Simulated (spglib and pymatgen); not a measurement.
Film: Si2Ni, Fm-3m (No. 225), a = b = c = 5.3863 Å, α = β = γ = 90.00°.

Substrate: GaAs, F-43m (No. 216), a = b = c = 5.7502 Å, α = β = γ = 90.00°; face (111).

Find a small coincidence cell for low-index faces of Si2Ni on GaAs (111), and its misfit.

This is not unique; one that fits is lattice matching after Zur and McGill, cells up to 250 Å², about 3 % in length and 1 % in angle, strain as put on the film; geometry alone, chemistry at the interface ignored.

```
film face  film meshes  substrate meshes  area (Å²)  side 1 (Å)  side 2 (Å)  angle (°)  strain 1 (%)  strain 2 (%)
---------  -----------  ----------------  ---------  ----------  ----------  ---------  ------------  ------------
(001)               15                15      214.8       12.20       18.63       70.9          +1.3          -2.2
(110)               10                14      200.4       10.76       18.63       90.0          -0.1          -2.2
(111)               13                12      171.8       14.09       14.09       60.0          +2.6          +2.6
(211)             none                 –          –           –           –          –             –             –
```

GaAs: The structure is the DFT-relaxed one (GGA, GGA+U or r2SCAN) of Materials Project entry mp-2534.

Coordinates from mp-2291 of the Materials Project (computed, not measured). By spglib and pymatgen, symprec 0.01 Å.
